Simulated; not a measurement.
KH (NiAs type), relaxed with r2SCAN, was run under altered settings. All numbers are computed, without spin polarisation but where a row says otherwise.

```
CELL_PARAMETERS angstrom
3.89611 0.00000 0.00000
-1.94806 3.37413 0.00000
0.00000 0.00000 6.86446
ATOMIC_POSITIONS crystal
K 0.00000 0.00000 0.00000
K 0.00000 0.00000 0.50000
H 0.33333 0.66667 0.25000
H 0.66667 0.33333 0.75000
```

The base run's other keys:
```yaml
kpoints:
  mp_grid: { grid: [6, 6, 4] }
hamiltonian:
  xc: pbesol
scf:
  occupations: { method: fixed }
  n_extra_bands: 5
```

It takes 6 iterations with 1775 plane waves at 420 eV and 21 k points, and leaves a mean stress of -0.36 GPa. The gap over this mesh is 3.256 eV. It ran on 4 threads of Arm Neoverse N1, with other jobs on the host.

Outcomes, with energy and stress as changes against the base:
```tsv
setting	outcome	ΔF (meV/atom)	Δ mean stress (GPa)	gap on the mesh (eV)	iterations	wall time
kpoints.mp_grid.shift: [0, 0, 0.5]	converged	0.0	0.00	3.391	6	0.73 s
scf.occupations: methfessel_paxton 0.05	converged	0.0	0.00	3.257	5	0.88 s
scf.mixing.preconditioner: kerker	converged	0.0	0.00	3.256	6	0.89 s
scf.occupations: methfessel_paxton 0.001	converged	0.0	0.00	3.257	5	0.89 s
basis.ecutwfc: 250	converged, warned	+92	+0.04	3.264	6	0.63 s
basis.ecutwfc: 500	converged	-0.6	0.00	3.256	6	1.1 s
basis.ecutwfc: 600	converged	-0.7	0.00	3.256	6	1.4 s
scf.n_extra_bands: 1	converged	0.0	0.00	3.256	6	0.83 s
basis.ecutwfc: 750	converged	-0.7	0.00	3.256	6	1.6 s
hamiltonian.dispersion: d4	converged	-52	-0.33	3.256	6	0.97 s
scf.occupations: fermi_dirac 0.001	converged	0.0	0.00	3.256	6	0.93 s
scf.occupations: methfessel_paxton 0.2	converged	0.0	0.00	3.257	5	0.85 s
scf.occupations: gaussian 0.2	converged	0.0	0.00	3.256	6	0.91 s
scf.max_iter: 3	not converged	–	–	–	3	0.8 s
basis.ecutwfc: 80	converged, warned	+23527	-2.95	2.365	8	0.39 s
```
A dash marks a value that wasn't obtained or can't be compared. Stress is positive in compression. The base took 0.91 s.

- kpoints.mp_grid.shift: [0, 0, 0.5]. The free energy moves by 0.0 meV an atom, the mean stress by 0.00 GPa and the gap on the mesh by +0.134 eV (to 3.391). The gap changes mostly because other points are sampled; a mesh that misses a band edge overestimates it.
- basis.ecutwfc: 250. 785 plane waves in place of 1775. The free energy moves by +92 meV an atom, the mean stress by +0.04 GPa and the gap on the mesh by +0.008 eV (to 3.264). The basis is too small: these are errors of the cutoff. Warned: cutoff below recommended.
- hamiltonian.dispersion: d4. The free energy moves by -52 meV an atom, the mean stress by -0.33 GPa and the gap on the mesh by 0.000 eV (to 3.256). D4, pair terms with charge-dependent coefficients and a three-body term, adds to energy, forces and stress after the SCF and leaves the bands alone.
- scf.max_iter: 3. The run did not converge. It stopped after 3 iterations; the base needs 6. Nothing that it printed is a property of the solid. Error: did not converge after 3 iterations: dr2 = 3.57e-5 (threshold 1.00e-7), under the density mixer `msr1`, which `scf.mixing.algorithm: auto` chose by the deck's other keys (type `scf.mixing.algorithm: msr1` to keep it) […]
- basis.ecutwfc: 80. 137 plane waves in place of 1775. The free energy moves by +23527 meV an atom, the mean stress by -2.95 GPa and the gap on the mesh by -0.891 eV (to 2.365). The basis is too small: these are errors of the cutoff. Warned: cutoff below recommended.

Within 1 meV an atom, 0.1 GPa and 0.005 eV of the base stay: scf.occupations: methfessel_paxton 0.05; scf.mixing.preconditioner: kerker; scf.occupations: methfessel_paxton 0.001; basis.ecutwfc: 500; basis.ecutwfc: 600; scf.n_extra_bands: 1; basis.ecutwfc: 750; scf.occupations: fermi_dirac 0.001; scf.occupations: methfessel_paxton 0.2; scf.occupations: gaussian 0.2.
